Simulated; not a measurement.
A run. Input:

Input:
```yaml
crystal:
  lattice:
    - [1.6365690731, 0.9448735949, 19.0295936922]
    - [-1.6365690731, 0.9448735949, 19.0295936922]
    - [0.0, -1.8897471898, 19.0295936922]
  atoms:
    - { symbol: In, position: [0.9993562484, 0.9993562484, 0.9993562484] }
    - { symbol: O, position: [0.3135271322, 0.3135271322, 0.3135271322] }
    - { symbol: Zn, position: [0.2792876596, 0.2792876596, 0.2792876596] }
    - { symbol: O, position: [0.9350495338, 0.9350495338, 0.9350495338] }
    - { symbol: Zn, position: [0.9006584658, 0.9006584658, 0.9006584658] }
    - { symbol: O, position: [0.2230799528, 0.2230799528, 0.2230799528] }
    - { symbol: Ga, position: [0.1885876306, 0.1885876306, 0.1885876306] }
    - { symbol: O, position: [0.8551635835, 0.8551635835, 0.8551635835] }
    - { symbol: O, position: [0.1539972785, 0.1539972785, 0.1539972785] }
    - { symbol: Zn, position: [0.8099233433, 0.8099233433, 0.8099233433] }
    - { symbol: O, position: [0.7754219774, 0.7754219774, 0.7754219774] }
    - { symbol: Zn, position: [0.0979666225, 0.0979666225, 0.0979666225] }
    - { symbol: O, position: [0.063481569, 0.063481569, 0.063481569] }
    - { symbol: Zn, position: [0.7194195378, 0.7194195378, 0.7194195378] }
    - { symbol: O, position: [0.6850794648, 0.6850794648, 0.6850794648] }
kpoints:
  mp_grid: { grid: [10, 10, 10] }
hamiltonian:
  xc: r2scan
  pseudopotentials: { paw: { folder: ./paw }, kind: paw }
scf:
  occupations: { method: gaussian, width: 0.01 }
relax:
  f_tol: 0.002
  max_steps: 60
  cell: { stress_tol: 0.03 }
output: { eigenvalues: true }
```

Output (shortened):

```
basis.fft_grid_basis auto: the FFT boxes are laid along the combinations [[1, 0, -1], [0, 1, -1], [0, 0, 1]] of the cell's own vectors, 3.273, 3.273 and 19.123 …
Pseudopotential: In, paw, valence charge 13
Pseudopotential: O, paw, valence charge 6
Pseudopotential: Zn, paw, valence charge 12
Pseudopotential: Ga, paw, valence charge 13
Functional definition: r2SCAN
Crystal: 15 atoms, lattice volume = 176.559 Å³
Basis set: ecut = 500 eV, 4431 PW (Γ), FFT grids on a1−a3, a2−a3, a3, exchange–correlation on 96×96×576 points (64 copies of the dense FFT grid, shifted against one another)
Bands: 82, of which v1, the nominal top of the filled ones, is band 67 counted from 1 (66 counted from 0)
Symmetry: 6 space group operations
Space group: R3m (ITA 160), of the structure as read, at distance tolerance 5.6e-5 Å
k-points: 116 of 1000 (time reversal used)
SCF iter   1: F=—  HF=-30588.087926 eV  |F-HF|=—  |Δ(HF+E_count)|=         —  Δρ=1.18e-1  dr2=1.39e1  dr2_τ=4.75e-1  ethr=3.10e-3  ⟨swp⟩=6.1  Hψ=39554  notcnv=0  defer=64
preconditioner: auto → Resta (q_TF=auto, 2.606 Å⁻¹)
SCF iter   2: F=—  HF=-30584.902959 eV  |F-HF|=—  |Δ(HF+E_count)|=    3.18e0  Δρ=3.79e-2  dr2=2.02e0  dr2_τ=6.53e-2  ethr=3.10e-3  ⟨swp⟩=3.0  Hψ=19389  notcnv=0  defer=951
SCF iter   3: F=—  HF=-30584.649672 eV  |F-HF|=—  |Δ(HF+E_count)|=   2.53e-1  Δρ=2.19e-2  dr2=6.79e-1  dr2_τ=1.73e-2  ethr=1.51e-3  ⟨swp⟩=2.2  Hψ=17507  notcnv=0  defer=919
SCF iter   4: F=—  HF=-30584.583420 eV  |F-HF|=—  |Δ(HF+E_count)|=   6.63e-2  Δρ=8.32e-3  dr2=6.82e-2  dr2_τ=1.82e-3  ethr=5.07e-4  ⟨swp⟩=3.4  Hψ=15908  notcnv=0  defer=913
SCF iter   5: F=—  HF=-30584.619075 eV  |F-HF|=—  |Δ(HF+E_count)|=   3.57e-2  Δρ=2.92e-3  dr2=8.95e-3  dr2_τ=6.57e-4  ethr=5.09e-5  ⟨swp⟩=3.2  Hψ=19139  notcnv=0  defer=900
SCF iter   6: F=—  HF=-30584.614039 eV  |F-HF|=—  |Δ(HF+E_count)|=   5.04e-3  Δρ=1.24e-3  dr2=1.40e-3  dr2_τ=3.42e-5  ethr=6.68e-6  ⟨swp⟩=2.8  Hψ=17614  notcnv=0  defer=900
SCF iter   7: F=—  HF=-30584.614598 eV  |F-HF|=—  |Δ(HF+E_count)|=   5.59e-4  Δρ=4.05e-4  dr2=2.14e-4  dr2_τ=6.95e-6  ethr=1.05e-6  ⟨swp⟩=2.0  Hψ=16270  notcnv=0  defer=900
SCF iter   8: F=—  HF=-30584.614736 eV  |F-HF|=—  |Δ(HF+E_count)|=   1.37e-4  Δρ=1.88e-4  dr2=3.73e-5  dr2_τ=3.31e-6  ethr=1.59e-7  ⟨swp⟩=2.0  Hψ=16633  notcnv=0  defer=900
SCF iter  12: F=-30584.614857 eV  HF=-30584.614857 eV  |F-HF|=6.37e-10  |Δ(HF+E_count)|=   5.31e-9  Δρ=4.44e-6  dr2=2.26e-8  dr2_τ=1.07e-9  ethr=7.46e-11  ⟨swp⟩=12.4  Hψ=47648  notcnv=0
SCF 1 converged in 12 iterations: F = -30584.614857 eV  dr2 = 2.26e-8
relax step   1: F+E_penalty+E_count = -30584.61485747 eV  Δ(F+E_penalty+E_count) = +0.000e0 eV  max|allowed force component| = 3.189e-3 eV/Å  Δτ_max = 0.0000 Å  P = +0.010 GPa  Ω = 176.559 Å³  (12 SCF iters, dr2 threshold 1.00e-7 eV, accepted)
Crystal: 15 atoms, lattice volume = 176.566 Å³
iter 1 solved again at ethr=6.76e-10 eV; its pass at ethr=3.10e-3 eV (dr2=9.06e-7 eV) is discarded
SCF iter   1: F=—  HF=-30584.614852 eV  |F-HF|=—  |Δ(HF+E_count)|=         —  Δρ=3.11e-5  dr2=9.38e-7  dr2_τ=3.81e-6  ethr=6.76e-10  ⟨swp⟩=2.2  Hψ=34603  notcnv=0
preconditioner: auto → Resta (q_TF=auto, 2.606 Å⁻¹)
SCF iter   2: F=—  HF=-30584.614852 eV  |F-HF|=—  |Δ(HF+E_count)|=   8.58e-7  Δρ=1.53e-5  dr2=1.93e-7  dr2_τ=8.78e-9  ethr=6.76e-10  ⟨swp⟩=2.0  Hψ=16811  notcnv=0
SCF iter   3: F=—  HF=-30584.614852 eV  |F-HF|=—  |Δ(HF+E_count)|=   1.19e-8  Δρ=4.76e-6  dr2=3.44e-8  dr2_τ=3.87e-9  ethr=1.44e-10  ⟨swp⟩=2.0  Hψ=16994  notcnv=0
SCF iter   4: F=—  HF=-30584.614852 eV  |F-HF|=—  |Δ(HF+E_count)|=  5.20e-10  Δρ=1.71e-6  dr2=4.79e-9  dr2_τ=4.15e-10  ethr=2.56e-11  ⟨swp⟩=2.0  Hψ=17020  notcnv=0
SCF iter   5: F=—  HF=-30584.614852 eV  |F-HF|=—  |Δ(HF+E_count)|=  9.86e-10  Δρ=5.77e-7  dr2=6.59e-10  dr2_τ=2.41e-11  ethr=3.58e-12  ⟨swp⟩=2.0  Hψ=16748  notcnv=0
SCF iter   6: F=-30584.614852 eV  HF=-30584.614852 eV  |F-HF|=1.96e-10  |Δ(HF+E_count)|=  2.18e-11  Δρ=3.78e-7  dr2=1.66e-10  dr2_τ=7.67e-12  ethr=1.00e-12  ⟨swp⟩=4.5  Hψ=32294  notcnv=0
SCF 2 converged in 6 iterations: F = -30584.614852 eV  dr2 = 1.66e-10
relax step   2: F+E_penalty+E_count = -30584.61485243 eV  Δ(F+E_penalty+E_count) = +5.032e-6 eV  max|allowed force component| = 1.173e-3 eV/Å  Δτ_max = 0.0002 Å  P = +0.002 GPa  Ω = 176.566 Å³  energy of the carried Pulay correction = -6.184e-6 eV  (6 SCF …
Crystal: 15 atoms, lattice volume = 176.566 Å³
iter 1 solved again at ethr=5.64e-8 eV; its pass at ethr=3.10e-3 eV (dr2=7.55e-5 eV) is discarded
SCF iter   1: F=—  HF=-30584.614735 eV  |F-HF|=—  |Δ(HF+E_count)|=         —  Δρ=1.59e-6  dr2=2.73e-9  dr2_τ=2.79e-10  ethr=5.64e-8  ⟨swp⟩=3.6  Hψ=69949  notcnv=0
preconditioner: auto → Resta (q_TF=auto, 2.606 Å⁻¹)
SCF iter   2: F=—  HF=-30584.614862 eV  |F-HF|=—  |Δ(HF+E_count)|=   1.27e-4  Δρ=1.41e-6  dr2=2.30e-9  dr2_τ=4.00e-10  ethr=2.04e-12  ⟨swp⟩=3.7  Hψ=25096  notcnv=0
SCF iter   3: F=—  HF=-30584.614862 eV  |F-HF|=—  |Δ(HF+E_count)|=  4.40e-10  Δρ=6.86e-7  dr2=5.29e-10  dr2_τ=3.81e-11  ethr=1.71e-12  ⟨swp⟩=1.8  Hψ=13947  notcnv=0
SCF iter   4: F=—  HF=-30584.614862 eV  |F-HF|=—  |Δ(HF+E_count)|=  7.64e-11  Δρ=3.63e-7  dr2=1.52e-10  dr2_τ=1.35e-11  ethr=1.00e-12  ⟨swp⟩=2.1  Hψ=16899  notcnv=0
SCF iter   5: F=-30584.614862 eV  HF=-30584.614862 eV  |F-HF|=7.28e-12  |Δ(HF+E_count)|=  3.27e-11  Δρ=1.52e-7  dr2=2.77e-11  dr2_τ=1.12e-12  ethr=1.00e-12  ⟨swp⟩=3.1  Hψ=33077  notcnv=0
SCF 3 converged in 5 iterations: F = -30584.614862 eV  dr2 = 2.77e-11
relax step   3: F+E_penalty+E_count = -30584.61486222 eV  Δ(F+E_penalty+E_count) = -9.789e-6 eV  max|allowed force component| = 1.172e-3 eV/Å  Δτ_max = 0.0000 Å  P = +0.002 GPa  Ω = 176.566 Å³  stress off target by 6.09e-3 GPa  SCF on the basis re-selected at …
basis re-selected at this cell: Δ(F+E_penalty+E_count) = -9.789e-6 eV, ΔP = +0.000 GPa vs the last step
the relaxation is at rest under the 6 symmetry operations that the run kept from its start: a minimum is not shown …
SCF converged after 5 iterations
Stability not checked: this state was not tested for a lower state beside it, because too few of the mixer's solves of this state at the end of the SCF gave a …
Free energy (F): -30584.614862 eV
Harris-Foulkes:  -30584.614862 eV  (|F-HF|=7.28e-12)
Internal energy: -30584.614862 eV  (E = F + TS)
E sigma→0 (E₀):  -30584.614862 eV
Fermi energy:    8.231873 eV
--- Per-component energies (eV) ---
  E_band       = 74.637668
  E_kinetic    = 2417.312956
  E_local      = -14890.614577  (includes V_loc(G=0)·N_el)
  E_nonlocal   = 4821.545917
  E_hartree    = 6083.007626
  E_xc         = -1099.801582
  E_vxc        = -1216.212294  (∫ρ·V_xc dr)
  E_paw        = -17170.518466  (= ΣΔE_a)
  E_vpaw       = -3296.540419  (= ΣTr[D̂ρ^β])
  E_aug_tail   = 0.002258  (compensation charges beyond the density's cutoff)
  E_vtau       = 73.128698  (kinetic-family band-sum trace: ∫τ·v_τ [+ j·A + Jᵃ·Aᵃ] dr)
  E_ewald      = -10744.692865
  E_core_change = -0.856129  (= ΣΔE_core)
  E_smearing   =  0.000000  (= −TS)
  E_closure    =  0.000000  (closes the sum)
  Σ components = -30584.614862   (vs F -30584.614862, Δ=0.00e0)
  [band-id]    e_kinetic+e_local+e_nonlocal+2·e_hartree+e_vxc+e_vpaw+e_augmentation_tail+e_vtau = 74.637791   (vs E_band 74.637668, Δ=1.23e-4)
--- Forces (eV/Å), atoms counted from 1 ---
  atom   1  In     0.00000000     0.00000000     0.00038441
  atom   2  O      0.00000000     0.00000000    -0.00008227
  atom   3  Zn     0.00000000     0.00000000     0.00010280
  atom   4  O      0.00000000     0.00000000     0.00041500
  atom   5  Zn     0.00000000     0.00000000    -0.00061489
  atom   6  O      0.00000000     0.00000000    -0.00099610
  atom   7  Ga     0.00000000     0.00000000     0.00116280
  atom   8  O      0.00000000     0.00000000     0.00021199
  atom   9  O      0.00000000     0.00000000     0.00022895
  atom  10  Zn     0.00000000     0.00000000    -0.00060614
  atom  11  O      0.00000000     0.00000000     0.00118232
  atom  12  Zn     0.00000000     0.00000000    -0.00096420
  atom  13  O      0.00000000     0.00000000     0.00042606
  atom  14  Zn     0.00000000     0.00000000    -0.00009027
  atom  15  O      0.00000000     0.00000000    -0.00060163
  max |Σ_I F_I| component: 1.59e-4 eV/Å
--- Stress (GPa, compression-positive) ---
        0.006095       0.000000       0.000000
        0.000000       0.006095       0.000000
        0.000000       0.000000      -0.005165
  P = ⅓ Tr σ = 0.0023 GPa (0.023 kbar)
--- Band table (eV; the first three rows and the last of 116) ---
  k-point 0: bands = ["-13.0493", "-11.6019", "-11.4122", "-11.3107", "-11.0988", "-10.9226", "-10.7788", "-10.4234", "-6.8877", "-6.8877", "-6.3757", "-6.3757", "-5.9575", "-5.7420", "-5.7420", "-5.6290", "-5.3376", "-5.3376", "1.3475", "1.7152", "1.7996", …
  k-point 1: bands = ["-12.9883", "-11.5333", "-11.3669", "-11.2815", "-11.0625", "-10.8964", "-10.7520", "-10.4640", "-6.8679", "-6.8610", "-6.3876", "-6.3773", "-5.9546", "-5.7059", "-5.6707", "-5.6027", "-5.3430", "-5.3287", "1.4037", "1.6928", "1.7198", …
  k-point 2: bands = ["-12.8237", "-11.3516", "-11.2494", "-11.2063", "-10.9650", "-10.8337", "-10.6883", "-10.5454", "-6.7991", "-6.7895", "-6.4188", "-6.3815", "-5.9533", "-5.6218", "-5.5972", "-5.5022", "-5.3437", "-5.2218", "1.3564", "1.5079", "1.6497", …
  k-point 115: bands = ["-13.0493", "-11.6031", "-11.4027", "-11.3227", "-11.0942", "-10.9224", "-10.7803", "-10.4233", "-6.8877", "-6.8877", "-6.3757", "-6.3757", "-5.9575", "-5.7420", "-5.7420", "-5.6290", "-5.3376", "-5.3376", "1.3463", "1.7203", "1.8021", …
--- Relaxed structure (2 steps of the walk, 2 accepted, 1 SCFs on fresh bases) ---
  F+E_penalty+E_count = -30584.61486222 eV   max|allowed force component| = 1.172e-3 eV/Å   (the final SCF, on the basis selected at the relaxed cell)
  cell:  # Å, volume = 176.5655 Å³
    - [1.6366022806987601, 0.9448927673177878, 19.029572979488496]
    - [-1.6366022806987601, 0.9448927673177878, 19.029572979488496]
    - [0.0, -1.8897855346355756, 19.029572979488496]
  atoms:
    - { symbol: In, position: [0.9993527952936496, 0.9993527952936496, 0.9993527952936496] }
    - { symbol: O, position: [0.31352381778131116, 0.31352381778131116, 0.31352381778131116] }
    - { symbol: Zn, position: [0.27928481552422546, 0.27928481552422546, 0.27928481552422546] }
    - { symbol: O, position: [0.9350482833466766, 0.9350482833466766, 0.9350482833466766] }
    - { symbol: Zn, position: [0.9006570225779594, 0.9006570225779594, 0.9006570225779594] }
    - { symbol: O, position: [0.22308029233519033, 0.22308029233519033, 0.22308029233519033] }
    - { symbol: Ga, position: [0.18858937264210857, 0.18858937264210857, 0.18858937264210857] }
    - { symbol: O, position: [0.8551635227861843, 0.8551635227861843, 0.8551635227861843] }
    - { symbol: O, position: [0.15399856262081443, 0.15399856262081443, 0.15399856262081443] }
    - { symbol: Zn, position: [0.8099249771308243, 0.8099249771308243, 0.8099249771308243] }
    - { symbol: O, position: [0.7754239630022389, 0.7754239630022389, 0.7754239630022389] }
    - { symbol: Zn, position: [0.09796766909297679, 0.09796766909297679, 0.09796766909297679] }
    - { symbol: O, position: [0.06348267070941212, 0.06348267070941212, 0.06348267070941212] }
    - { symbol: Zn, position: [0.719421387810861, 0.719421387810861, 0.719421387810861] }
    - { symbol: O, position: [0.6850808473455666, 0.6850808473455666, 0.6850808473455666] }
```

Cost: about 24 core-minutes (a rough figure) on shared cores.

The start of the workflow was typed in or built on a structure type; neither database checked (COD, Materials Project) lists it. Whether it is the stable phase at ambient conditions was not checked. Symmetry was held in the r²SCAN relaxation; its stability against distortions is not shown here. Scalar-relativistic: spin–orbit coupling is off unless named, which matters more the heavier the elements.

Potentials: the earlier of the program's two PAW sets. The files were generated under PBE; for other functionals the program regenerates the frozen cores, and for LDA and PBEsol the local potential too.

The program is a plane-wave DFT code.
